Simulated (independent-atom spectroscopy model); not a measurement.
K₃H₅Pt: core-loss edges

Material: K₃H₅Pt, density 3.406 g/cm³ (from a DFT-relaxed cell). Simulated for a thin specimen: atoms × partial cross section (first Born approximation, Dirac-Hartree-Slater continuum), single scattering, no white lines or giant resonances. Listed are K, p, d and f edges from 35 to 3200 eV; where a pair is split by more than 0.35 of the window only the lower edge is given, and overlap of windows is ignored.

Conditions: 300 keV beam, collection semi-angle 50 mrad, window 100 eV.

| edge (eV) | assignment | relative intensity | cross section (b) |
| --- | --- | --- | --- |
| 52 | Pt O2,3 | 100.0 | 91000 |
| 71 | Pt N6,7 | 35.4 | 32200 |
| 295 | K L2,3 | 67.7 | 20600 |
| 315 | Pt N4,5 | 3.9 | 3510 |
| 519 | Pt N3 | 1.1 | 1010 |
| 2122 | Pt M5 | 0.30 | 274 |
| 2645 | Pt M3 | 0.083 | 75.9 |

Q: How do the shares of the listed intensity compare with the atomic fractions?

A: Pt: 67.5 % of the intensity, 11.1 % of the atoms; K: 32.5 % of the intensity, 33.3 % of the atoms. Partial cross sections fall steeply with edge energy. No peak is listed for H (not excited, outside the range or under the cut).
